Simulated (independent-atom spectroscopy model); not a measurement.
**X-ray reflectivity of LiF / Si**

Model calculation of the specular X-ray reflectivity by Parratt recursion with Névot-Croce roughness and Henke factors; no beam divergence or background; θ is the grazing angle of incidence, not 2θ. Photon energy 8047.8 eV; layers from the top.

```
layer  density (g/cm³)  thickness (nm)  roughness of its top (nm)
  LiF             2.51            4.78                       0.79
   Si             2.33       substrate                       0.15
```

(θ (°), log₁₀ R): (0.100, 0.00), (0.150, -0.01), (0.200, -0.02), (0.250, -0.84), (0.300, -1.43), (0.350, -1.82), (0.400, -2.14), (0.450, -2.42), (0.500, -2.66), (0.550, -2.88), (0.600, -3.08), (0.650, -3.26), (0.700, -3.44), (0.750, -3.60), (0.800, -3.75), (0.850, -3.89), (0.900, -4.03), (0.950, -4.17), (1.000, -4.31), (1.050, -4.44), (1.100, -4.58), (1.150, -4.72), (1.200, -4.87), (1.250, -5.02), (1.300, -5.17), (1.350, -5.33), (1.400, -5.49), (1.450, -5.65), (1.500, -5.81), (1.550, -5.96), (1.600, -6.11), (1.650, -6.24), (1.700, -6.36), (1.750, -6.47), (1.800, -6.57), (1.850, -6.67), (1.900, -6.77), (1.950, -6.88), (2.000, -7.01), (2.050, -7.15)

The reflectivity stays below one half from 0.25° on. Away from its ends the grid shows no minima deeper than 0.02 in log₁₀ R, and log₁₀ R is -7.1 at 2.05°.
